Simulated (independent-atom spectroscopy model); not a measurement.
# X-ray reflectivity of NiO / ZnSe / MgO

Simulated: specular X-ray reflectivity by Parratt recursion with Névot-Croce roughness and Henke factors; no beam divergence or background; θ is the grazing angle of incidence, not 2θ. Photon energy 6930.3 eV; layers from the top.

| layer | density (g/cm³) | thickness (nm) | roughness of its top (nm) |
| --- | --- | --- | --- |
| NiO | 6.09 | 1.89 | 0.63 |
| ZnSe | 4.54 | 3.8 | 0.19 |
| MgO | 3.58 | substrate | 0.88 |

(θ (°), log₁₀ R): (0.100, -0.01), (0.150, -0.01), (0.200, -0.02), (0.250, -0.03), (0.300, -0.05), (0.350, -0.63), (0.400, -0.99), (0.450, -1.24), (0.500, -1.45), (0.550, -1.63), (0.600, -1.80), (0.650, -1.95), (0.700, -2.10), (0.750, -2.24), (0.800, -2.37), (0.850, -2.48), (0.900, -2.59), (0.950, -2.69), (1.000, -2.78), (1.050, -2.87), (1.100, -2.95), (1.150, -3.03), (1.200, -3.11), (1.250, -3.19), (1.300, -3.28), (1.350, -3.36), (1.400, -3.45), (1.450, -3.54), (1.500, -3.64), (1.550, -3.73), (1.600, -3.83), (1.650, -3.93), (1.700, -4.04), (1.750, -4.14), (1.800, -4.25), (1.850, -4.36), (1.900, -4.47), (1.950, -4.59), (2.000, -4.71), (2.050, -4.83), (2.100, -4.95), (2.150, -5.08), (2.200, -5.21), (2.250, -5.35), (2.300, -5.50), (2.350, -5.64), (2.400, -5.79), (2.450, -5.93), (2.500, -6.05), (2.550, -6.15), (2.600, -6.21), (2.650, -6.24), (2.700, -6.25), (2.750, -6.24), (2.800, -6.22), (2.850, -6.20), (2.900, -6.18), (2.950, -6.16), (3.000, -6.15), (3.050, -6.14)

The reflectivity stays below one half from 0.35° on. Away from its ends the grid shows 1 minimum deeper than 0.02 in log₁₀ R, and log₁₀ R is -6.1 at 3.05°.
